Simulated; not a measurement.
NbIr₃:
```xyz
4
Lattice="3.9213 0.0000 0.0000 0.0000 3.9213 0.0000 0.0000 0.0000 3.9213" Properties=species:S:1:pos:R:3 pbc="T T T"
Nb     0.0000     0.0000     0.0000
Ir     0.0000     1.9607     1.9607
Ir     1.9607     0.0000     1.9607
Ir     1.9607     1.9607     0.0000
```

This is the PBE-relaxed structure.

Problem. All from plane-wave PAW PBE, unless another level is named. Estimate the density of states at the Fermi level.

Solution. 0.35 states/eV per atom (mean over ±0.08 eV).

Problem. And the formation energy from the elements (no fitted shifts)?

Solution. -618 meV/atom.

Space group Pm-3m (Cu3Au type). The workflow started from an entry of the Crystallography Open Database (COD). Whether it is the stable phase at ambient conditions was not checked. Symmetry was held in the PBE relaxation; its stability against distortions is not shown here. No spin polarisation was allowed. The references are the lowest solids computed at this level, not always the standard phases. Scalar-relativistic: spin–orbit coupling is off unless named, which matters more the heavier the elements.

Potentials: the later of the program's two PAW sets.
